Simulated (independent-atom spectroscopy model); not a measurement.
ZrNi: photoelectron survey

Material: ZrNi, density 7.477 g/cm³ (from a cell in the Crystallography Open Database). Simulated survey. Each area is atoms × Dirac-Hartree-Slater cross section × dipole angular factor (unpolarised light) × TPP-2M mean free path, with flat transmission and tabulated elemental binding energies, so there are no chemical shifts. The TPP-2M gap parameter is set to 0, which shortens the paths if the solid is an insulator. Listed are full shells bound by more than 14 eV, with kinetic energy above 150 eV and area above 1 % of the strongest (a doublet is listed only if both partners pass the cuts on binding and kinetic energy, and then whole if its stronger partner passes 1 %); Auger lines and the 2s levels of N, O and F are left out, and shallow levels are bands in real solids.

Input settings:

```yaml
task: "xps"
elements: ["Zr", "Ni"]
counts: [1, 1]
density: 7.477   # g/cm^3
photon_energy: 1253.6   # eV
source_analyser_angle: 60   # deg
valence_electrons: 14
tpp_gap_parameter: 0.0   # eV
```

Conditions: photon energy 1253.6 eV, 60° between source and analyser.

```tsv
binding energy (eV)	assignment	relative intensity
27.1	Zr 4p3/2	9.9
28.5	Zr 4p1/2	5.1
50.6	Zr 4s	5.1
66.2	Ni 3p3/2	21.7
68.0	Ni 3p1/2	11.2
110.8	Ni 3s	12.1
178.8	Zr 3d5/2	62.2
181.1	Zr 3d3/2	42.7
329.8	Zr 3p3/2	59.3
343.5	Zr 3p1/2	29.7
430.3	Zr 3s	21.9
852.7	Ni 2p3/2	100.0
870.0	Ni 2p1/2	50.0
1008.6	Ni 2s	23.8
```
